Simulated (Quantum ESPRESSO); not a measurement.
Quadrupole interaction in SiO$_{2}$

```
CELL_PARAMETERS angstrom
      5.06907     0.00000     0.00000
     -2.53453     4.38994     0.00000
      0.00000     0.00000     8.55849
ATOMIC_POSITIONS crystal
  Si 0.66667 0.33333 0.93713
  Si 0.33333 0.66667 0.43713
  Si 0.66667 0.33333 0.56287
  Si 0.33333 0.66667 0.06287
  O  0.00000 0.42126 0.00000
  O  0.57874 0.00000 0.50000
  O  0.57874 0.57874 0.00000
  O  0.00000 0.57874 0.50000
  O  0.42126 0.00000 0.00000
  O  0.42126 0.42126 0.50000
  O  0.66667 0.33333 0.75000
  O  0.33333 0.66667 0.25000
```
The cell comes from the Materials Project (a computed structure). It is SiO2 in P6₃22; whether this form has been observed was not checked. Stability against distortions was not tested. Forces on the atoms reach 0.14 eV/Å at this level.

Computed: field gradients by the PAW reconstruction of the field gradient on a scalar-relativistic PBE ground state (a modified build of Quantum ESPRESSO, JTH datasets), 22.5 Ha, k-mesh 5×5×3 through Γ.

| site | site symmetry | Vzz (a.u.) | η_Q | ∣C_Q∣ (MHz) |
|---|---|---|---|---|
| Si (atoms 1, 2, 3, 4) | 3 | under 0.02 | – | – |
| O1 (atoms 5, 6, 7, 8, 9, 10) | 2 | 0.961 | 0.13 | 5.78 (¹⁷O) |
| O2 (atoms 11, 12) | 32 | 1.017 | 0.00 | 6.12 (¹⁷O) |

Quadrupole moments taken as inputs (sizes, barn, from the tables of PySCF and pymatgen): ¹⁷O 0.0256.

Convention: |Vzz| is the largest principal value, η_Q = (Vxx − Vyy)/Vzz, |C_Q| = |eQVzz/h|. Cores are frozen. Against all-electron runs on small test molecules, this scheme's |Vzz| missed by −2 to +6 % on O.
